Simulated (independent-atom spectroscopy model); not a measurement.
## Angle-resolved photoemission from 0.37 nm Ni on Si

Calculated: angle-resolved photoelectron peak ratio of a uniform film on a substrate, with effective attenuation lengths from TPP-2M inelastic mean free paths (nominal band gaps) corrected for elastic scattering by the single-scattering albedo, Dirac-Hartree-Slater cross sections, magic-angle geometry in the dipole approximation. Angles are from the surface normal. Film Ni (8.83 g/cm³) on Si (2.33 g/cm³), photon energy 9251.7 eV, peaks Ni 1s (film) and Si 1s (substrate).

Attenuation lengths: 1.12 nm for the film peak in the film, 7.12 nm for the substrate peak in the film and 12.1 nm in the substrate.

The ratio is R = R∞·[1 − exp(−d/(L_f cos θ))]/exp(−d/(L_s cos θ)), with L_f and L_s the first two lengths and R∞ = 2.019 the ratio of the bulk signals, which holds the third.

| emission angle (°) | film/substrate ratio |
| --- | --- |
| 0 | 0.600 |
| 10 | 0.608 |
| 20 | 0.634 |
| 30 | 0.681 |
| 40 | 0.759 |
| 45 | 0.813 |
| 50 | 0.882 |
| 55 | 0.970 |
